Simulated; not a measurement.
An input:

Input:
```yaml
crystal:
  lattice:
    - [-1.9547128661, 1.9547128661, 5.7205720283]
    - [1.9547128661, -1.9547128661, 5.7205720283]
    - [1.9547128661, 1.9547128661, -5.7205720283]
  atoms:
    - { symbol: Rh, position: [0.75, 0.25, 0.5] }
    - { symbol: Rh, position: [0.25, 0.75, 0.5] }
    - { symbol: Ba, position: [0.0, 0.0, 0.0] }
    - { symbol: B, position: [0.317034536, 0.317034536, 0.0] }
    - { symbol: B, position: [0.682965464, 0.682965464, 0.0] }
kpoints:
  mp_grid: { grid: [15, 15, 15] }
  band_path:
    path:
      - [[0.0, 0.0, 0.0], [0.0, 0.0, 0.5], [0.25, 0.25, 0.25], [0.0, 0.5, 0.0], [0.0, 0.0, 0.0], [0.5, 0.5, -0.5], [0.2791895255, 0.7208104745, -0.2791895255]]  # Γ-X-P-N-Γ-M-S
      - [[-0.2791895255, 0.2791895255, 0.2791895255], [0.0, 0.0, 0.0]]  # S_0-Γ
      - [[0.0, 0.0, 0.5], [-0.058379051, 0.058379051, 0.5]]  # X-R
      - [[0.5, 0.5, -0.058379051], [0.5, 0.5, -0.5]]  # G-M
    npoints: 12
hamiltonian:
  xc: r2scan
  pseudopotentials: { kind: paw }
scf:
  n_extra_bands: 10
  convergence: { dr2_threshold: 0.0000000001 }
  occupations: { method: gaussian, width: 0.05 }
checkpoint: { write: metal.run }
output:
  forces: true
  stress: true
  eigenvalues: true
  cutoff_correction: 700 eV
  dos:
    e_range: [-15.0, 12.0]
    de: 0.05
    nscf_kmesh: { grid: [22, 22, 22] }
    projected: { site_lists: { cell: [B, Ba, Rh] } }
```

How many symmetry operations and irreducible k-points will the run report?

16 operations, 288 of 3375 k-points.

With a cutoff of 500 eV, how many plane waves at Γ?

2221.

It took about 8 core-minutes (a rough figure) on shared server cores.

Space group I4/mmm. The workflow started from an entry of the Crystallography Open Database (COD). Its standing as an ambient phase is unchecked. The r²SCAN relaxation kept the symmetry of its start; whether a distortion lowers the energy is not shown. No spin polarisation was allowed. Spin–orbit coupling is left out wherever it is not named.

Potentials: the later of the program's two PAW sets.

The program is a plane-wave DFT code.
